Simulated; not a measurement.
Yb:
```
CELL_PARAMETERS angstrom
      0.00000     2.53368     2.53368
      2.53368     0.00000     2.53368
      2.53368     2.53368     0.00000
ATOMIC_POSITIONS crystal
  Yb 0.00000 0.00000 0.00000
```

Relaxed with PBEsol. Special points in fractions of this cell's reciprocal vectors: Γ (0.000, 0.000, 0.000); X (0.500, 0.000, 0.500); U (0.625, 0.250, 0.625); K (0.375, 0.375, 0.750); L (0.500, 0.500, 0.500); W (0.500, 0.250, 0.750).

### Question
List the band energies nearest the Fermi level at these points for PBEsol (plane waves, PAW).

### Answer
In eV from the Fermi level; about four levels below and three above (degenerate sets whole), none deeper than 8.9 eV; points with the same levels are listed once.

| k | below | above |
|---|---|---|
| Γ | -0.42 -0.42 -0.42 -0.30 -0.30 -0.30 | 2.94 2.94 2.94 |
| X | -0.35 -0.34 -0.34 -0.08 | 2.12 7.09 7.58 7.58 |
| U | -0.40 -0.35 -0.33 -0.17 | 0.08 1.46 4.84 |
| L | -0.43 -0.43 -0.43 -0.32 -0.32 -0.29 | 0.63 2.70 2.70 |
| W | -0.39 -0.39 -0.35 -0.03 | 0.87 0.87 3.15 |

Space group Fm-3m (fcc (Cu type)). Symmetry was held in the PBEsol relaxation. The workflow began spin-polarised and lost its moments. The volume lies over 15 % below that of the usual cell of this phase: another minimum, or an error of the functional. The 4f shell is in the valence. No Hubbard U is applied. Spin–orbit coupling is left out wherever it is not named.

Potentials: the earlier of the program's two PAW sets. The files were generated under PBE; for other functionals the program regenerates the frozen cores, and for LDA and PBEsol the local potential too.
